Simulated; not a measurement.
RbLuSe2: stiffness from a series of strains

```xyz
4
Lattice="2.0647 1.1921 7.8713 -2.0647 1.1921 7.8713 0.0000 -2.3841 7.8713" Properties=species:S:1:pos:R:3 pbc="T T T"
Rb    0.0000    0.0000    0.0000
Lu    0.0000    0.0000   11.8070
Se    0.0000    0.0000    5.4735
Se    0.0000    0.0000   18.1405
```

Atoms are numbered in the order listed.

The structure is an experimental refinement, used without relaxation.

No spin–orbit coupling, which matters for the heavy atoms here.

Computed with DFT, PBEsol, all-electron LAPW, scalar-relativistic.

Settings: a Γ-centred 7×7×7 k mesh, Fermi–Dirac smearing of 0.03 eV, basis error target 1 meV/atom, no spin polarisation.

The strain is applied along the Cartesian axes of the cell as listed (the other components stay zero). Fractional coordinates are held (clamped ions).

σ is the change of stress from the unstrained cell, whose pressure is -1.10 GPa (positive in compression); in σ tension is positive, so slopes are stress–strain coefficients at that pressure.

Only quantities that a quadratic follows smoothly over the whole series are listed; rougher ones are left out.

```csv
εzz,σzz (GPa),σxx (GPa)
-0.0200,-1.68,-0.62
0.0000,0.00,0.00
0.0100,0.81,0.27
0.0200,1.59,0.52
```

Question: Fit the series and read off the stiffness at zero strain.

Answer: Least-squares fits y = p0 + p1 x + p2 x² to the rows give σzz (GPa): p1 = 81.8, p2 = -120; σxx (GPa): p1 = 28.5, p2 = -120. So C33 = 82 GPa and C13 = 28 GPa, for these axes.

Question: One run, at εzz = -0.0100, is withheld. Predict its row.

Answer: The fits give -0.83, -0.30; the run gave -0.83, -0.30.

Timing: 5 timed runs behind this (inputs of 4 atoms) took 96 s to 2.5 min of wall time each (median 97 s), on one thread of Arm Neoverse V1. Launch command: `dft run input.yaml --threads 1 --pin off --max-ram 4096MiB --backend cpu --events-out ev --progress --plain --runs-dir out`. The hosts were shared, and the program was a development build.
